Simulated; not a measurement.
## ThAs (WC-type structure)

The computed numbers are results of PBEsol, scalar-relativistic (no spin polarisation) in a plane-wave PAW code at 420 eV, Γ-centred 10×10×8 mesh, 0.05 eV Gaussian smearing. The datasets are the program's generated set soft_2.

```
Th As
1.0
     3.98411    0.00000    0.00000
    -1.99206    3.45034    0.00000
     0.00000    0.00000    3.85283
Th As
1 1
Direct
  0.00000 0.00000 0.00000
  0.66667 0.33333 0.50000
```

This is a trial structure; measured cells of the compound in the Crystallography Open Database are in space group Fm-3m (rock salt).

The cell has space group P-6m2 (read at 0.01 Å). In it the stress is 0.01, 0.01, -0.02, 0.00, 0.00, 0.00 GPa and the largest force component 0.000 eV/Å. Each change below starts from this cell, without further relaxation. Stress is in GPa, positive in compression, in the order xx, yy, zz, yz, xz, xy; energies are counted from the cell above and are free energies with the smearing's entropy, which match forces and stress in a metal.

Task: What happens when atom 2 (As) is moved by 0.02 Å along x?

Result: The energy changes by 1.1 meV per cell, and the force on it along the shift is -0.115 eV/Å (−F/u = 5.74 eV/Å²). Stress: 0.02, 0.02, -0.01, 0.00, 0.00, -0.31.
| atom | Fx (eV/Å) | Fy | Fz |
| --- | --- | --- | --- |
| Th1 | 0.115 | -0.002 | 0.000 |
| As2 | -0.115 | 0.002 | 0.000 |
In a harmonic crystal the energy would rise by −½F·u = ½ × 5.74 × 0.02² eV = 1.1 meV, which matches.

Task: What stress follows from an engineering strain of -1 % in yz, atoms carried along?

Result: 0.02, 0.02, -0.01, 0.54, 0.00, 0.00 GPa; the energy changes by 0.9 meV per cell.
The change of the stress over the strain gives a clamped-atom stiffness of about 54 GPa for this component.

Spin–orbit coupling, which matters for such heavy elements, is left out. The cell is a metal with an odd number of electrons, and spin polarisation wasn't tried.

Cost: 3 timed runs behind this (PBEsol single point; inputs of 2 atoms) took 5.5 to 9.6 s of wall time each, on 4 threads of Arm Neoverse V1. Launch command: `dft run input.yaml --threads 4 --pin off --max-ram 4096MiB --backend cpu --events-out ev --progress --plain --runs-dir out`. The hosts were shared with other jobs. The program was a development build.
